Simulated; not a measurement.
BeF2:
```
CELL_PARAMETERS angstrom
      4.75655     0.00000     0.00000
     -2.37828     4.11930     0.00000
      0.00000     0.00000     5.20601
ATOMIC_POSITIONS crystal
  Be 0.46982 0.00000 0.33333
  Be 0.00000 0.46982 0.66667
  Be 0.53018 0.53018 0.00000
  F  0.41512 0.26791 0.21428
  F  0.73209 0.14721 0.54761
  F  0.85279 0.58488 0.88094
  F  0.26791 0.41512 0.78572
  F  0.14721 0.73209 0.45239
  F  0.58488 0.85279 0.11906
```

Tensor components refer to the Cartesian frame of this cell.

Give the proper piezoelectric stress tensor with relaxed ions from the unnamed program at the PBEsol level (PAW).

In C/m², rows x, y, z, Voigt columns; mesh uncertainty up to 0.00.
```
 0.07  -0.07   0.00   0.00   0.00   0.00
 0.00   0.00   0.00   0.00   0.00  -0.07
 0.00   0.00   0.00   0.00   0.00   0.00
```

The elastic tensor of the same run (GPa):

```
44.0   3.7   3.2  -9.7   0.0   0.0
 3.7  44.0   3.2   9.7   0.0   0.0
 3.2   3.2  50.5   0.0   0.0   0.0
-9.7   9.7   0.0  30.4   0.0   0.0
 0.0   0.0   0.0   0.0  30.4  -9.7
 0.0   0.0   0.0   0.0  -9.7  20.1
```

Convert to strain constants d = e·S.

In pC/N:
```
 2.0  -2.0   0.0   1.1   0.0   0.0
 0.0   0.0   0.0   0.0  -1.1  -4.0
 0.0   0.0   0.0   0.0   0.0   0.0
```

Space group P3_121. The first step of the workflow began from a Materials Project structure, measured or hypothetical; the Crystallography Open Database files this formula in space group No. 152, but the cells were not matched. Whether it is the stable phase at ambient conditions was not checked. The PBEsol relaxation kept the symmetry of its start; phonons on a q-mesh show no instability.

Potentials: the earlier of the program's two PAW sets. The files were generated under PBE; for other functionals the program regenerates the frozen cores, and for LDA and PBEsol the local potential too.
